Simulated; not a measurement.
CdO:
```yaml
crystal:
  lattice:
    - [0.00000, 2.35282, 2.35282]
    - [2.35282, 0.00000, 2.35282]
    - [2.35282, 2.35282, 0.00000]
  atoms:
    - { symbol: O, position: [0.00000, 0.00000, 0.00000] }
    - { symbol: Cd, position: [0.50000, 0.50000, 0.50000] }
```

Relaxed with HSE06. Special points in fractions of this cell's reciprocal vectors: Γ (0.000, 0.000, 0.000); X (0.500, 0.000, 0.500); U (0.625, 0.250, 0.625); K (0.375, 0.375, 0.750); L (0.500, 0.500, 0.500); W (0.500, 0.250, 0.750).

List the highest valence-band energies at these points for HSE06 in a plane-wave PAW code.

In eV from the valence-band maximum; about four levels at or below it (degenerate sets whole), none deeper than 8.9 eV; … stands for the conduction bands, which are left out; points with the same levels are listed once.

```tsv
k	below	above
Γ	-7.28 -7.28 -1.37 -1.37 -1.37	…
X	-6.55 -4.54 -2.43 -2.43	…
U	-6.84 -3.62 -3.02 -1.35	…
L	-6.99 -6.99 -4.10 0.00 0.00	…
W	-6.67 -3.19 -3.19 -1.92	…
```

Space group Fm-3m (rock salt). The HSE06 relaxation kept the symmetry of its start. The hybrid was solved on a coarse mesh, the path and, where they were found, the r²SCAN edge points; its band edges are the extreme levels among these. Scalar-relativistic: spin–orbit coupling is off unless named, which matters more the heavier the elements.

Potentials: the later of the program's two PAW sets.
